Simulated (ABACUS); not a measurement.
Consider a self-consistent single point of Ag (P1, 4 atoms in the cell; from Materials Project mp-10597, changed as shown).

```
CELL_PARAMETERS angstrom
      2.97987     0.00000     0.00000
      0.00000     5.16129     0.00000
      0.00000     0.00000     4.79428
ATOMIC_POSITIONS crystal
  Ag 0.01862 0.33719 0.24997
  Ag 0.50203 0.17063 0.74144
  Ag 0.49904 0.83023 0.26106
  Ag 0.98031 0.66195 0.74754
```

Method: LDA (PW92), numerical atomic orbitals TZDP (confined pseudo-atomic orbitals with Gaussian additions; energy shift 0.01 Ry), PseudoDojo 0.4 standard norm-conserving LDA (tails mended) pseudopotentials run with ABACUS.

ABACUS settings:

| key | value |
|---|---|
| basis | TZDP numerical atomic orbitals, energy shift 0.01 Ry |
| KPT | Gamma 8 6 6 0 0 0 |
| basis_type | lcao |
| dft_functional | PWLDA |
| ecutwfc | 100 Ry |
| smearing_method | fd |
| smearing_sigma | 0.00734986 Ry |
| potentials | PseudoDojo 0.4 standard norm-conserving LDA (tails mended) |
| symmetry | 1 |
| ks_solver | scalapack_gvx |
| scf_nmax | 100 |
| scf_thr | 1.0e-07 |
| mixing_type | pulay |

Results:

| Quantity | Value |
|---|---|
| Number of valence electrons | 76 |
| Number of bands | 48 |
| Number of k-points after the program's reduction | 148 |
| Size of the basis | 156 |
| Number of SCF iterations | 11 |
| Free energy E − TS | -16868.8222 eV |
| Fermi level (on the code's own zero) | 15.33 eV |
| Pressure | -12.31 GPa |
| Largest force (vector length) | 0.245 eV/Å |

Forces (eV/Å):
| atom | Fx | Fy | Fz |
|---|---|---|---|
| Ag1 | -0.072 | -0.089 | -0.116 |
| Ag2 | -0.008 | -0.109 | 0.178 |
| Ag3 | -0.003 | 0.094 | -0.226 |
| Ag4 | 0.082 | 0.104 | 0.165 |

Stress (GPa, positive for compression):
```
-11.95   -0.09    0.11
 -0.09  -13.22   -0.02
  0.11   -0.02  -11.75
```

For comparison: a first run was changed to give this one (atoms moved at random), and from it to this one the free energy goes up by 4.8 meV/atom, the pressure goes from -12.56 to -12.31 GPa and the largest force goes from under 0.1 to 0.25 eV/Å.

The atom-centred basis is finite, which shifts total energies, pressures and forces against plane waves. The structure comes from a collection of computed structures, made at another level of theory; the collection holds predicted forms beside known ones. Its lattice was then scaled. No clean gap shows at this smearing width and mesh (spacing up to 0.26 Å⁻¹); the mesh is coarse for partly filled bands, so the values carry mesh errors.

Cost on one core: about 110 core-seconds (a rough figure).

The atomic orbitals were generated for these runs; they are not ABACUS's published sets and were checked against plane waves on a few crystals only.

“Tails mended”: in these copies of the files the far tail of each local potential was reset to the Coulomb form.
